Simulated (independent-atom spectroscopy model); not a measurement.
# K₂ErPCO₇: ion backscattering

Material: K₂ErPCO₇, density 3.284 g/cm³ (from a DFT-relaxed cell). Calculated for a thin film: kinematic factor at the mean atomic weight, Rutherford cross section in the laboratory frame with L'Ecuyer screening, area = atoms × cross section. Energy loss, isotope splitting and nuclear resonances are left out, resolution is ideal, and atoms about as light as the ion give no peak.

Conditions: 2 MeV ⁴He ions, scattering angle 160°.

```
energy (keV)  assignment  relative intensity  kinematic factor  cross section (b/sr)
         521           C                0.63            0.2604                0.0397
         742           O                 8.7            0.3708                0.0780
        1208           P                 4.8            0.6040                 0.300
        1343           K                15.5            0.6713                 0.486
        1823          Er               100.0            0.9113                  6.28
```
